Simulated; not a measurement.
**Calculated 119Sn Mössbauer parameters for SnI4O12**

Cell: a refined structure from the COD whose atoms were relaxed with PBE, the cell held.

```cif
data_SnI4O12
_symmetry_space_group_name_H-M 'P-1'
_symmetry_Int_Tables_number 2
_cell_length_a 5.0576
_cell_length_b 6.2808
_cell_length_c 8.3865
_cell_angle_alpha 87.680
_cell_angle_beta 88.647
_cell_angle_gamma 89.031
loop_
_atom_site_label
_atom_site_type_symbol
_atom_site_symmetry_multiplicity
_atom_site_Wyckoff_symbol
_atom_site_fract_x
_atom_site_fract_y
_atom_site_fract_z
Sn Sn 1 b 0.0000 0.0000 0.5000
I2 I 2 i 0.5061 0.7763 0.2371
I4 I 2 i 0.9804 0.6996 0.8438
O6 O 2 i 0.7833 0.9589 0.2965
O8 O 2 i 0.3033 0.7954 0.4242
O10 O 2 i 0.8470 0.7455 0.6368
O12 O 2 i 0.8261 0.4351 0.8855
O14 O 2 i 0.6674 0.5284 0.2906
O16 O 2 i 0.7311 0.8623 0.9459
```

One atom of each set is listed.

Level of theory: DFT, r2SCAN, plane waves and PAW, scalar-relativistic, 500 eV cutoff, Γ-centred 5×4×3 k-points, Fermi–Dirac smearing 0.02 eV.

Isomer shifts (against SnO₂) follow from the electron density at the nucleus, δ = α(ρ − ρ₀), with α = 0.093 mm s⁻¹ a₀³ and ρ₀ = 183072.84 a₀⁻³ from a line fitted to 8 measured compounds at this level of theory (rms miss 0.14 mm/s). ΔE_Q = ½eQV_zz(1 + η²/3)^½ with Q = -0.132 b for the 23.9 keV state.

Task: Give the isomer shift and quadrupole splitting of each Sn site.

Result: 

```
site  atoms         first shell  ρ − ρ₀ (a₀⁻³)  δ (mm/s)  ΔE_Q (mm/s)     η
  Sn      1  6 O at 2.08–2.09 Å            0.8      0.07         0.47  0.47
```

The shift of Sn is typical of Sn(IV) in an ionic setting.

The largest force is 0.9 eV/Å, so the atoms aren't at the calculated equilibrium and relaxing them would move these values. Without spin–orbit coupling (the program notes it for Sn) the gradients can shift by some per cent, and by up to a factor of two, as the program warns. With these PAW files V_zz is typically within 2 to 3 % of all-electron values, but misses above 10 % occur on Sn.

The run took 41 s of wall time (80 s of CPU time) and 1.5 GiB at its peak, on 2 threads of Intel Xeon 6975P-C (Granite Rapids) (x86_64; 8 cores open to the job, memory cap 5.0 GiB, no GPU), a shared host with a load of 0.4 a core.
